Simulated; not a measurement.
A starting guess for AlPd:

```
CELL_PARAMETERS angstrom
      0.00000     2.45513     2.45513
      2.45513     0.00000     2.45513
      2.45513     2.45513     0.00000
ATOMIC_POSITIONS crystal
  Pd 0.00000 0.00000 0.00000
  Al 0.50000 0.50000 0.50000
```

What pressure does plane-wave PAW PBEsol find here?

14.3 GPa.

Cell and atoms are relaxed under the start's symmetry. What changes?

The volume grows by 9.8 % and the energy changes by -60 meV/atom; space group Fm-3m. Structure at the end of this first relaxation, on a coarse k-mesh:
```
CELL_PARAMETERS angstrom
      0.00000     2.53313     2.53313
      2.53313     0.00000     2.53313
      2.53313     2.53313     0.00000
ATOMIC_POSITIONS crystal
  Pd 0.00000 0.00000 0.00000
  Al 0.50000 0.50000 0.50000
```

The start of the workflow was typed in or built on a structure type; neither database checked (COD, Materials Project) lists it. Its standing as an ambient phase is unchecked. Symmetry was held in the PBEsol relaxation. At this level the phase is mechanically unstable. The run is not spin-polarised.

Potentials: the earlier of the program's two PAW sets. The files were generated under PBE; for other functionals the program regenerates the frozen cores, and for LDA and PBEsol the local potential too.
